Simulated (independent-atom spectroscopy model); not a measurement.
Computed as the mass-weighted sum of elemental attenuation coefficients from the Elam tables. Densities come from database cells, mostly DFT-relaxed, and some compounds are hypothetical. Photon energy 356 keV.

Task: Order these materials by narrow-beam half-value layer (mm), smallest first.
A. ThMn₂Co₃ (9.744 g/cm³)
B. ThBiTe (9.953 g/cm³)
C. Th₂Si₃Cu (8.391 g/cm³)
D. ThMg₃ (4.904 g/cm³)
E. Th₆OF₂₄ (5.982 g/cm³)
F. ThReB₄ (11.381 g/cm³)

Result: F (2.17), B (2.48), C (2.86), A (3.39), E (4.08), D (4.89).
